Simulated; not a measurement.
# Magnetic orders of K2LiCuF6

Computed with DFT r2SCAN, scalar-relativistic, plane waves, PAW.

```xyz
10
Lattice="0.0000 4.0498 4.0498 4.0498 0.0000 4.0498 4.0498 4.0498 0.0000" Properties=species:S:1:pos:R:3 pbc="T T T"
K     2.0249    2.0249    2.0249
K     6.0748    6.0748    6.0748
Li    4.0498    4.0498    4.0498
Cu    0.0000    0.0000    0.0000
F     1.9399    4.0498    4.0498
F     6.1598    4.0498    4.0498
F     4.0498    1.9399    4.0498
F     4.0498    6.1598    4.0498
F     4.0498    4.0498    1.9399
F     4.0498    4.0498    6.1598
```

The plane-wave cutoff is 500 eV, the Γ-centred k-mesh is 6×6×6 and the occupation rule is Gaussian smearing, 0.02 eV. The list of starting moments (μB, in atom order) is 0 0 0 1 0 0 0 0 0 0. The check for lower electronic states after the SCF is asked for but not made.

All runs keep this geometry, which isn't relaxed for the lowest state (largest force there 0.418 eV/Å, pressure -4.8 GPa) and needn't be a stable compound; relaxing each order can shift differences of a few meV. Site moments are spin moments in atom-centred spheres that scale with the neighbour distance. The states are those that the runs reached from these starts; a lower one can exist. No antiferromagnetic start is among these.

**Question.** Starts tried: no spin; ferromagnetic. Which state comes out lowest, and what are the moments?

**Answer.** The lowest state is ferromagnetic, reached from the start “ferromagnetic”, with site moments (μB) Cu +1.20, F +0.13 (×6).

| start | ends | energy above lowest (meV/atom) | site moments (μB) | gap on mesh (eV) | P (GPa) |
| --- | --- | --- | --- | --- | --- |
| no spin | non-magnetic | 106 | none over 0.05 | metal | -4.2 |
| ferromagnetic | ferromagnetic | 0.00 | Cu +1.20, F +0.13 (×6) | 1.76 | -4.8 |

Cost: 2 runs of about 2.5 core-minutes in all, on Intel Xeon Processor @ 2.50GHz (Skylake/Cascade Lake) (shared hosts).